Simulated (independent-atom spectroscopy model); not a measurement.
Model calculation of the angle-resolved photoelectron peak ratio of a uniform film on a substrate, with effective attenuation lengths from TPP-2M inelastic mean free paths (nominal band gaps) corrected for elastic scattering by the single-scattering albedo, Dirac-Hartree-Slater cross sections, magic-angle geometry in the dipole approximation. Angles are from the surface normal. Film LiF (2.63 g/cm³) on GaN (6.15 g/cm³), photon energy 5414.7 eV, peaks F 1s (film) and Ga 2s (substrate).

Attenuation lengths: 13.6 nm for the film peak in the film, 12.0 nm for the substrate peak in the film and 5.36 nm in the substrate.

Q: The model is R = R∞·[1 − exp(−d/(L_f cos θ))]/exp(−d/(L_s cos θ)), with L_f and L_s the lengths of the film and substrate peaks in the film, and R∞ = 0.7159 the ratio of the two bulk signals. How thick is the film?

```
emission angle (°)  film/substrate ratio
                 0                  1.87
                10                  1.92
                20                  2.10
                30                  2.46
                40                  3.18
                45                  3.80
                50                  4.74
                55                  6.32
```

A: d = 16 nm. At normal emission 1 − exp(−d/L_f) = 0.692 and exp(−d/L_s) = 0.265, which gives R ≈ 1.87.
